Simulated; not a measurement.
An input:

Input:
```yaml
crystal:
  lattice:
    - [0.0, 1.9, 1.9]
    - [1.9, 0.0, 1.9]
    - [1.9, 1.9, 0.0]
  atoms:
    - { symbol: Rh, position: [0.0, 0.0, 0.0] }
kpoints:
  mp_grid: { grid: [15, 15, 15] }
hamiltonian:
  xc: r2scan
  dispersion: d4
  pseudopotentials: { kind: paw }
scf:
  occupations: { method: gaussian, width: 0.1 }
relax:
  f_tol: 0.02
  max_steps: 150
  cell: {}
output: { eigenvalues: true }
```

How many symmetry operations and irreducible k-points will the run report?

48 operations, 120 of 3375 k-points.

With a cutoff of 500 eV, how many plane waves at Γ?

339.

It took about 15 core-seconds (a rough figure) on shared server cores.

Space group Fm-3m (fcc (Cu type)). The cell was relaxed with r²SCAN+D4 under the symmetry of its start. No spin polarisation was allowed. The pairwise dispersion correction was not fitted to metals.

Potentials: the later of the program's two PAW sets.

The program is a plane-wave DFT code.
